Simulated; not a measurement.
Below is a relaxed structure of CeHfO₄. The cell was found from a structure generator's guess, not taken from experiment.

Theory: DFT PBE, scalar-relativistic, plane waves, PAW. Cutoff 420 eV, Γ-centred mesh, Gaussian smearing, no spin polarisation.

```
Ce Hf O
1.0
     5.28979    0.00000    0.00000
     0.00000    5.30506    0.00000
    -0.01529    0.00000    5.46356
Ce Hf O
2 2 8
Cartesian
  3.9156 1.4228 5.3281
  1.3589 4.0753 0.1355
  3.8329 4.0223 2.8822
  1.4416 1.3697 2.5814
  4.7837 3.3585 4.6653
  5.0852 0.4896 3.4645
  2.7636 2.7189 1.3536
  2.8575 0.0517 1.5549
  2.5109 0.0664 4.1100
  2.4170 2.7042 3.9086
  0.1893 3.1421 1.9991
  0.4908 0.7060 0.7983
```

(1) What space group does it have?

(2) Is it a metal?

Answers

(1) P2_1 (No. 4). Conventional cell: a = 5.290 Å, b = 5.305 Å, c = 5.464 Å, β = 90.2°. Around Ce lie 7 O at 2.19–2.43 Å; Hf is surrounded by 7 O at 2.07–2.28 Å, 1 O at 3.48 Å, 8 Ce at 3.57–4.05 Å, 2 Hf at 3.58 Å, 3 O at 3.79–3.86 Å and 2 Hf at 3.94 Å; O on its first site has 1 Hf at 2.13 Å and 2 Ce at 2.19–2.22 Å; O on its second site has 1 Hf at 2.07 Å, 1 Hf at 2.25 Å and 1 Ce at 2.39 Å; 2 more sites not described.

(2) No, the gap on the 6×6×6 mesh is 1.77 eV.

The last run used a 6×6×6 mesh for its 12-atom cell and Gaussian smearing of 0.02 eV. Spin–orbit coupling, which can matter for Hf, is left out. Kohn–Sham gaps at this level usually fall short of measured ones. The 4f shell of Ce is treated without a Hubbard U, which places its levels poorly. Symmetry constrained the relaxation, so the result can be a saddle point.

Wall-clock times with 12 atoms in the input, where recorded: PBE single point, 21 s; PBE cell relaxation (2 runs), 3.2 to 3.6 min each. They ran on 4 threads of Intel Xeon at 2.5 GHz (Skylake/Cascade Lake). Launch command: `dft run input.yaml --threads 4 --pin off --max-ram 8192MiB --backend cpu --events-out ev --progress --plain --runs-dir out`. Each time covers all that its run computed. The hosts were shared with other jobs. The program was a development build.
